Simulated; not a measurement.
Starting cell, ZrSe2 (CdI2 type):

```xyz
3
Lattice="3.7885 0.0000 0.0000 -1.8943 3.2810 0.0000 0.0000 0.0000 6.1821" Properties=species:S:1:pos:R:3 pbc="T T T"
Zr     0.0000     0.0000     0.0000
Se     0.0000     2.1873     1.5685
Se     1.8943     1.0937     4.6136
```

Two-dimensional scan of atom 3 (Se, nearest neighbour Zr at 2.692 Å; its periodic images, 3.8 Å or more away, move with it): u runs along (0.707, 0.707, 0.000), v along (0.000, 0.000, 1.000) (Cartesian). Cell and other atoms are fixed.

These are r2SCAN+rVV10 (plane waves to 500 eV, PAW, scalar-relativistic) values and carry that method's errors. k mesh 8×8×5 (Γ-centred), Fermi-Dirac smearing 0.05 eV. Compression counts positive. Points where atoms come too close for the PAW data are left out (x in tables, blank in figures). As the smearing reaches across the gap at some points, energies and forces of such displacements shift with the k mesh and the smearing. ZrSe2 is run without spin polarisation. ZrSe2 was relaxed with its symmetry unable to fall.

Task: Predict the P (GPa) at all points of the grid u = -0.670, -0.447, -0.223, 0.000, 0.223, 0.447, 0.670 by v = -0.670, -0.447, -0.223, 0.000, 0.223, 0.447, 0.670.

Result: P (GPa), with u across and v down:

```
v \ u   -0.670  -0.447  -0.223  0.000  0.223  0.447  0.670
------  ------  ------  ------  -----  -----  -----  -----
-0.670    -6.2    -7.4    -8.1   -8.3   -8.1   -7.6   -6.8
-0.447    -3.7    -5.7    -6.8   -7.1   -6.8   -6.1   -5.0
-0.223     1.1    -2.1    -3.8   -4.3   -3.9   -2.8   -1.3
0.000        x     3.7     0.8    0.0    0.7    2.3    4.6
0.223        x    11.6     7.1    5.8    6.8    9.4   12.8
0.447        x       x    14.9   13.0   14.5      x      x
0.670        x       x       x   21.2   23.3      x      x
```

(For displaced atoms, the force is minus the slope of the energy, and its curvature is a force constant, which sets phonon frequencies.)
